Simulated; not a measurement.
A starting guess for Y2N:

```yaml
crystal:
  lattice:
    - [5.02302, 0.00000, 0.00000]
    - [0.00000, 5.02302, 0.00000]
    - [0.00000, 0.00000, 7.66436]
  atoms:
    - { symbol: Y, position: [0.00000, 0.00000, 0.00000] }
    - { symbol: Y, position: [0.50000, 0.50000, 0.00000] }
    - { symbol: Y, position: [0.50000, 0.00000, 0.27000] }
    - { symbol: Y, position: [0.00000, 0.50000, 0.73000] }
    - { symbol: N, position: [0.50000, 0.00000, 0.70000] }
    - { symbol: N, position: [0.00000, 0.50000, 0.30000] }
```

**Question.** What pressure and largest force component does plane-wave PAW PBE+D3(BJ) find here?

**Answer.** -8.1 GPa and 4.06 eV/Å.

**Question.** Cell and atoms are relaxed under the start's symmetry. What changes?

**Answer.** The volume shrinks by 39.7 % and the energy changes by -2664 meV/atom; space group P4/mmm (from P4/nmm). Structure at the end of this first relaxation, on a coarse k-mesh:
```yaml
crystal:
  lattice:
    - [4.93370, 0.00000, 0.00000]
    - [0.00000, 4.93370, 0.00000]
    - [0.00000, 0.00000, 4.79289]
  atoms:
    - { symbol: Y, position: [0.00000, 0.00000, 0.00000] }
    - { symbol: Y, position: [0.50000, 0.50000, 0.00000] }
    - { symbol: Y, position: [0.50000, 0.00000, 0.50000] }
    - { symbol: Y, position: [0.00000, 0.50000, 0.50000] }
    - { symbol: N, position: [0.50000, 0.00000, 0.00000] }
    - { symbol: N, position: [0.00000, 0.50000, 0.00000] }
```

A made-up cell: these elements were put on the sites of a structure type; neither database checked (COD, Materials Project) lists it. Whether it is the stable phase at ambient conditions was not checked. The cell was relaxed with PBE+D3(BJ) under the symmetry of its start; whether a distortion lowers the energy is not shown. The run is not spin-polarised.

Potentials: the earlier of the program's two PAW sets.
